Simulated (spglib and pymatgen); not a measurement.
**InAs: a form to analyse**

```
CELL_PARAMETERS angstrom
      4.31140     0.00000     0.00000
     -2.15570     3.73378     0.00000
      0.00000     0.00000     7.08879
ATOMIC_POSITIONS crystal
  In 0.66667 0.33333 0.50059
  In 0.33333 0.66667 0.00059
  As 0.66667 0.33333 0.87491
  As 0.33333 0.66667 0.37491
```

Task: Give the reciprocal lattice vectors (with 2π) and the volume of the Brillouin zone.

Result: rows in 1/Å:
```
1.4573  0.8414  0.0000
0.0000  1.6828  0.0000
0.0000  0.0000  0.8864
```

Zone volume 2.174 Å⁻³.

Task: Reduce the Γ-centred 12×12×6 Monkhorst–Pack mesh by symmetry and time reversal: how many points are left?

Result: 76 of 864.

Task: Which high-symmetry points and path would a band plot use?

Result: This is not unique; one that fits is the path of Hinuma et al. (seekpath, lattice type hP2): Γ–M, M–K, K–Γ, Γ–A, A–L, L–H, H–A, L–M, H–K.

```
point      k1      k2      k3
-----  ------  ------  ------
Γ      0.0000  0.0000  0.0000
M      0.5000  0.0000  0.0000
K      0.3333  0.3333  0.0000
A      0.0000  0.0000  0.5000
L      0.5000  0.0000  0.5000
H      0.3333  0.3333  0.5000
```

The structure is the DFT-relaxed one (GGA, GGA+U or r2SCAN) of Materials Project entry mp-1007652. Analysis: spglib and pymatgen, 0.01 Å.
